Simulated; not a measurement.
Polymorphs of Ga, each relaxed with DFT-PBE with PAW potentials:

A: α-Ga (Cmce)
a = 4.580 Å, b = 7.743 Å, c = 4.583 Å, α = β = γ = 90.00°

```tsv
atom	site	symmetry	x	y	z
Ga	8f	m..	0.0000	0.3437	0.4177
```

B: Cmcm
a = 7.784 Å, b = 4.680 Å, c = 4.660 Å, α = β = γ = 90.00°

```csv
atom,site,symmetry,x,y,z
Ga,8g,..m,0.1628,0.1700,0.2500
```

### Question
Order them by energy per atom at 0 K (lowest first) at the level PBE.

### Answer
A (+0 meV/atom), B (+4 meV/atom)

Not the usual ambient phase: B. All cells were relaxed under the symmetry of their starts (and spin orders); stability against distortions was not tested throughout. Scalar-relativistic: spin–orbit coupling is off unless named, which matters more the heavier the elements.

Energies hold the estimated change up to a 700 eV cutoff; steps of a few meV lie near the error of the meshes.

Potentials: the later of the program's two PAW sets.
